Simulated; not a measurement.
Relaxed-ion elastic tensor of TiS2 (CdI2 type, P-3m1) in GPa (Voigt order), plane-wave PAW r²SCAN+D4; density 3.18 g/cm³, 19.49 Å³ per atom.

```tsv
	1	2	3	4	5	6
1	156	31.1	8.1	-2.7	0.0	0.0
2	31.1	156	8.1	2.7	0.0	0.0
3	8.1	8.1	35.6	0.0	0.0	0.0
4	-2.7	2.7	0.0	11.6	0.0	0.0
5	0.0	0.0	0.0	0.0	11.6	-2.7
6	0.0	0.0	0.0	0.0	-2.7	62.5
```

Problem. Is the crystal mechanically stable?

Solution. Yes: the smallest eigenvalue of C is 11.5 GPa.

Problem. Work out the Voigt, Reuss and Hill averages.

Solution. K_V = 49.1, K_R = 28.9, K_H = 39.0; G_V = 37.2, G_R = 19.9, G_H = 28.5 GPa.

Problem. Give Young's modulus, Poisson's ratio, Pugh's ratio and the universal anisotropy index.

Solution. E = 9KG/(3K + G) = 68.8 GPa; ν = 0.21; K/G = 1.37 (brittle by the Pugh limit of 1.75); A_U = 5G_V/G_R + K_V/K_R − 6 = 5.05.

Problem. Estimate the sound speeds and the Debye temperature.

Solution. v_l = √((K + 4G/3)/ρ) = 4920 m/s, v_t = √(G/ρ) = 3000 m/s, mean 3310 m/s; Θ = (h/k)(3n/4πV)^(1/3) v_m = 366 K.

Problem. Solve the Christoffel equation for the three sound speeds along x, y, z.

Solution. Eigenvalues of C_ijkl n_j n_l equal ρv². In km/s, slowest first: x 1.90, 4.44, 7.01; y 1.91, 4.43, 7.01; z 1.91, 1.91, 3.34.

Problem. How much does each axis shrink under pressure?

Solution. Linear compressibilities β_i = Σ_j S_ij (j = 1 to 3): x 4.2, y 4.2, z 26 per TPa.

The cell was relaxed with r²SCAN+D4 under the symmetry of its start; phonons on a q-mesh show no instability. The run is not spin-polarised.

Potentials: the later of the program's two PAW sets.
